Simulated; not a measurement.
# Calculated with an electronic-structure code: GeRh, relaxation

Input:

```yaml
crystal:
  lattice:
    - [3.67196995, 0.0, 0.0]
    - [1.83598497, -4.92666849, 0.0]
    - [0.0, 0.0, -3.78452633]
  atoms:
    - { symbol: Ge, position: [0.3986, 0.2028, 0.75] }
    - { symbol: Ge, position: [0.6014, 0.7972, 0.25] }
    - { symbol: Rh, position: [0.1443, 0.7114, 0.75] }
    - { symbol: Rh, position: [0.8557, 0.2886, 0.25] }
  symmetry: { tolerance: 0.0003 }
kpoints:
  mp_grid: { grid: [6, 6, 6], shift: [0, 0, 0] }
magnetization:
  spin_polarized: false
scf:
  occupations: { method: fermi_dirac }
  lower_state_search: "off"
hamiltonian:
  pseudopotentials: { kind: paw }
  xc: r2scan
basis:
  ecutwfc: 500
  fft_grid_basis: typed
relax:
  max_steps: 40
  cell: { p_target: 0.0 }
  f_tol: 0.03
output:
  forces: true
  stress: true
  eigenvalues: true
  bader: true
  populations: true
  elf: true
  write_potential: true
  volumetric_format: npy
  dos:
    e_range: [-12, 8]
    de: 0.05
    projected: { site_lists: { Ge: [Ge], Rh: [Rh] } }
  write_density: true
checkpoint:
  read: saved_state
```

Run with:

```bash
dft run input.yaml --threads 2 --pin off --max-ram 3584MiB --backend cpu --events-out ev --progress --plain --runs-dir out
```

Origin of the cell: a known structure type with other elements, at an estimated volume, so it need not be a known compound.

The smearing width isn't typed, so it takes its default of 0.1 eV.

The saved state is a converged single point of the same cell.

Steps («new basis» is an SCF on plane waves selected anew at the same cell):

```tsv
step	ΔF (meV/atom)	max force component (eV/Å)	P (GPa)	volume (Å³)	SCF iterations	step was
1	0.0	0.335	-16.63	68.46	7	accepted
2	-136.6	0.122	-0.63	59.92	8	accepted
3	-150.7	0.146	1.47	59.00	8	accepted
4	-173.9	0.203	1.15	58.85	9	accepted
5	-188.9	0.177	1.80	58.77	9	accepted
6	-201.2	0.356	-0.49	60.21	9	accepted
7	-223.6	0.178	-0.25	59.66	9	accepted
8	-256.7	0.213	2.23	57.95	9	accepted
9	-240.3	0.792	3.25	58.28	10	rejected
10	-264.9	0.111	0.44	58.42	13	accepted
11	-266.7	0.113	0.69	58.53	8	accepted
12	-269.2	0.074	1.23	58.41	9	accepted
13	-270.5	0.018	0.53	58.80	8	accepted
14	-270.5	0.008	-0.15	58.98	5	accepted
15	-270.5	0.000	0.00	58.94	4	accepted
16	-270.4	0.000	0.00	58.94	8	new basis
```

Step 1, with forces in eV/Å:

```xyz
4
Lattice="3.672 0.000 0.000 1.836 -4.927 0.000 0.000 0.000 -3.785" Properties=species:S:1:pos:R:3:forces:R:3 pbc="T T T" step=1
Ge    1.836   -0.999   -2.838    0.000   -0.335    0.000
Ge    3.672   -3.928   -0.946    0.000    0.335    0.000
Rh    1.836   -3.505   -2.838    0.000   -0.040    0.000
Rh    3.672   -1.422   -0.946    0.000    0.040    0.000
```

Step 2, with forces in eV/Å:

```xyz
4
Lattice="3.493 0.000 0.000 1.747 -4.694 0.000 0.000 0.000 -3.655" Properties=species:S:1:pos:R:3:forces:R:3 pbc="T T T" step=2
Ge    1.747   -0.953   -2.741    0.000    0.078    0.000
Ge    3.493   -3.741   -0.914    0.000   -0.078    0.000
Rh    1.747   -3.379   -2.741    0.000   -0.122    0.000
Rh    3.493   -1.315   -0.914    0.000    0.122    0.000
```

Step 3, with forces in eV/Å:

```xyz
4
Lattice="3.402 0.000 0.000 1.701 -4.627 0.000 0.000 0.000 -3.748" Properties=species:S:1:pos:R:3:forces:R:3 pbc="T T T" step=3
Ge    1.701   -0.931   -2.811    0.000    0.139    0.000
Ge    3.402   -3.696   -0.937    0.000   -0.139    0.000
Rh    1.701   -3.353   -2.811    0.000   -0.146    0.000
Rh    3.402   -1.274   -0.937    0.000    0.146    0.000
```

Step 4, with forces in eV/Å:

```xyz
4
Lattice="3.284 0.000 0.000 1.642 -4.557 0.000 0.000 0.000 -3.932" Properties=species:S:1:pos:R:3:forces:R:3 pbc="T T T" step=4
Ge    1.642   -0.901   -2.949    0.000    0.059    0.000
Ge    3.284   -3.656   -0.983    0.000   -0.059    0.000
Rh    1.642   -3.339   -2.949    0.000   -0.203    0.000
Rh    3.284   -1.218   -0.983    0.000    0.203    0.000
```

Step 5, with forces in eV/Å:

```xyz
4
Lattice="3.171 0.000 0.000 1.585 -4.502 0.000 0.000 0.000 -4.116" Properties=species:S:1:pos:R:3:forces:R:3 pbc="T T T" step=5
Ge    1.585   -0.896   -3.087    0.000   -0.177    0.000
Ge    3.171   -3.607   -1.029    0.000    0.177    0.000
Rh    1.585   -3.373   -3.087    0.000   -0.173    0.000
Rh    3.171   -1.129   -1.029    0.000    0.173    0.000
```

Step 6, with forces in eV/Å:

```xyz
4
Lattice="3.124 0.000 0.000 1.562 -4.484 0.000 0.000 0.000 -4.298" Properties=species:S:1:pos:R:3:forces:R:3 pbc="T T T" step=6
Ge    1.562   -0.967   -3.224    0.000   -0.356    0.000
Ge    3.124   -3.518   -1.075    0.000    0.356    0.000
Rh    1.562   -3.498   -3.224    0.000    0.037    0.000
Rh    3.124   -0.986   -1.075    0.000   -0.037    0.000
```

Step 7, with forces in eV/Å:

```xyz
4
Lattice="3.043 0.000 0.000 1.521 -4.567 0.000 0.000 0.000 -4.293" Properties=species:S:1:pos:R:3:forces:R:3 pbc="T T T" step=7
Ge    1.521   -1.091   -3.220    0.000   -0.178    0.000
Ge    3.043   -3.476   -1.073    0.000    0.178    0.000
Rh    1.521   -3.630   -3.220    0.000    0.112    0.000
Rh    3.043   -0.937   -1.073    0.000   -0.112    0.000
```

Step 8, with forces in eV/Å:

```xyz
4
Lattice="2.864 0.000 0.000 1.432 -4.757 0.000 0.000 0.000 -4.254" Properties=species:S:1:pos:R:3:forces:R:3 pbc="T T T" step=8
Ge    1.432   -1.263   -3.190    0.000   -0.156    0.000
Ge    2.864   -3.494   -1.063    0.000    0.156    0.000
Rh    1.432   -3.825   -3.190    0.000    0.213    0.000
Rh    2.864   -0.932   -1.063    0.000   -0.213    0.000
```

Step 10, with forces in eV/Å:

```xyz
4
Lattice="2.864 0.000 0.000 1.432 -4.875 0.000 0.000 0.000 -4.185" Properties=species:S:1:pos:R:3:forces:R:3 pbc="T T T" step=10
Ge    1.432   -1.344   -3.139    0.000   -0.040    0.000
Ge    2.864   -3.531   -1.046    0.000    0.040    0.000
Rh    1.432   -3.920   -3.139    0.000    0.111    0.000
Rh    2.864   -0.956   -1.046    0.000   -0.111    0.000
```

Step 11, with forces in eV/Å:

```xyz
4
Lattice="2.892 0.000 0.000 1.446 -4.926 0.000 0.000 0.000 -4.109" Properties=species:S:1:pos:R:3:forces:R:3 pbc="T T T" step=11
Ge    1.446   -1.371   -3.082    0.000   -0.113    0.000
Ge    2.892   -3.554   -1.027    0.000    0.113    0.000
Rh    1.446   -3.948   -3.082    0.000    0.000    0.000
Rh    2.892   -0.978   -1.027    0.000    0.000    0.000
```

Step 12, with forces in eV/Å:

```xyz
4
Lattice="2.871 0.000 0.000 1.435 -5.002 0.000 0.000 0.000 -4.067" Properties=species:S:1:pos:R:3:forces:R:3 pbc="T T T" step=12
Ge    1.435   -1.442   -3.051    0.000   -0.074    0.000
Ge    2.871   -3.561   -1.017    0.000    0.074    0.000
Rh    1.435   -4.011   -3.051    0.000    0.003    0.000
Rh    2.871   -0.991   -1.017    0.000   -0.003    0.000
```

Step 13, with forces in eV/Å:

```xyz
4
Lattice="2.880 0.000 0.000 1.440 -5.081 0.000 0.000 0.000 -4.019" Properties=species:S:1:pos:R:3:forces:R:3 pbc="T T T" step=13
Ge    1.440   -1.510   -3.014    0.000   -0.018    0.000
Ge    2.880   -3.571   -1.005    0.000    0.018    0.000
Rh    1.440   -4.072   -3.014    0.000    0.009    0.000
Rh    2.880   -1.009   -1.005    0.000   -0.009    0.000
```

Step 14, with forces in eV/Å:

```xyz
4
Lattice="2.883 0.000 0.000 1.442 -5.077 0.000 0.000 0.000 -4.029" Properties=species:S:1:pos:R:3:forces:R:3 pbc="T T T" step=14
Ge    1.442   -1.509   -3.022    0.000    0.008    0.000
Ge    2.883   -3.568   -1.007    0.000   -0.008    0.000
Rh    1.442   -4.068   -3.022    0.000   -0.008    0.000
Rh    2.883   -1.009   -1.007    0.000    0.008    0.000
```

Step 16, with forces in eV/Å:

```xyz
4
Lattice="2.882 0.000 0.000 1.441 -5.080 0.000 0.000 0.000 -4.026" Properties=species:S:1:pos:R:3:forces:R:3 pbc="T T T" step=16
Ge    1.441   -1.510   -3.019    0.000    0.000    0.000
Ge    2.882   -3.569   -1.006    0.000    0.000    0.000
Rh    1.441   -4.070   -3.019    0.000    0.000    0.000
Rh    2.882   -1.009   -1.006    0.000    0.000    0.000
```

| Quantity | Value |
| --- | --- |
| Free energy lowered by | 270.4 meV/atom |
| Volume change | -13.91 % |
| Final pressure | 0.00 GPa |
| Relaxation steps listed | 16 |
| Formation energy (elements under the same functional, gases as molecules, uncorrected) | -0.328 eV/atom |

Caveats: no moments, though an odd count or open d shells may carry them; the k mesh is coarse if the cell is a metal; the relaxation held the start's symmetry, so the end may be a saddle point.

It ran for 4.1 min on 2 threads of Arm Neoverse V1 (shared host), peak memory 0.62 GiB, from a saved density.
